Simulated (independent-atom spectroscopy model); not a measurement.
**Zr₂As₃S: X-ray fluorescence**

Material: Zr₂As₃S, density 6.358 g/cm³ (from a DFT-relaxed cell). Calculated with the Sherman equation for a thick sample under monochromatic light: primary fluorescence only, ideal detector. Only a fixed set of main lines is modelled (Kα, Kβ; from Sc Lℓ, Lη, Lα, Lβ1-4,6,15, Lγ1-3; from Gd Mα and Mβ, which are rough), and Siegbahn partners within 80 eV are merged at their weighted mean. Lines under 1 keV or 0.3 % are left out.

Conditions: 22.163 keV photons, incidence 45°, take-off 45° from the surface.

```tsv
energy (keV)	assignment	relative intensity	depth (μm)
2.042	Zr Lα1,2	0.30	0.61
10.532	As Kα1,2	100.0	12
11.724	As Kβ1,3	17.0	14
11.864	As Kβ2	0.64	15
15.691	Zr Kα2	50.7	12
15.775	Zr Kα1	97.9	12
17.662	Zr Kβ1,3	28.6	14
17.969	Zr Kβ2	4.2	14
```

The depth is the 1/e sampling depth of each line in this geometry.

No peak is listed for S: its lines are not excited, lie outside the range or fall under the cut.
